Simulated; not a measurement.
Consider the following.

CaIn$_{2}$:
```
CELL_PARAMETERS angstrom
      4.96334     0.00000     0.00000
     -2.48167     4.29838     0.00000
      0.00000     0.00000     7.80578
ATOMIC_POSITIONS crystal
  Ca 0.00000 0.00000 0.75000
  Ca 0.00000 0.00000 0.25000
  In 0.33333 0.66667 0.95197
  In 0.66667 0.33333 0.04803
  In 0.66667 0.33333 0.45197
  In 0.33333 0.66667 0.54803
```

This is the PBE-relaxed structure.

Task: All from PBE (plane waves, PAW), unless another level is named. Give the Hill bulk and shear moduli.

Result: 38.3 and 26.8 GPa.

Task: What about the highest zone-centre frequency?

Result: 178 cm^-1.

Space group P6_3/mmc. The first step of the workflow began from a Materials Project structure, measured or hypothetical; the Crystallography Open Database copy checked does not list it. Its standing as an ambient phase is unchecked. The cell was relaxed with PBE under the symmetry of its start; of distortions, only those at the zone centre were tested. As this level gives no gap, shear constants depend on the k-mesh and smearing (Fermi–Dirac, 0.1 eV here). As this level gives no gap, phonon frequencies hold no LO–TO term and depend on the k-mesh and smearing (Fermi–Dirac, 0.1 eV here).

Potentials: the later of the program's two PAW sets.
